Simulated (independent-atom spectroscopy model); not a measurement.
**Ti₂MnFeO₆: electron backscattering and penetration**

Material: Ti₂MnFeO₆, density 4.533 g/cm³ (from a DFT-relaxed cell). Simulated by single-scattering Monte Carlo in a thick homogeneous target (6000 tracks per energy, so values carry statistical noise): Dirac partial-wave elastic cross sections of free atoms and continuous slowing down by the Joy-Luo formula, without straggling or secondary electrons. Tracks are followed down to 3 % of the beam energy or 100 eV, whichever is larger.

Beam tilt 45° from the normal.

| beam (keV) | backscatter coefficient | mean exit energy / beam energy | depth holding 99 % of tracks (nm) | median deposition depth (nm) | radius holding 90 % of exits (nm) |
| --- | --- | --- | --- | --- | --- |
| 20 | 0.33 | 0.69 | 1800 | 550 | 1200 |
| 25 | 0.31 | 0.69 | 2700 | 840 | 1800 |
| 30 | 0.33 | 0.69 | 3700 | 1100 | 2500 |

Run: 2.1 s of CPU time on 1 thread of Intel(R) Xeon(R) Processor @ 2.60GHz (shared host), peak memory 0.87 GiB.
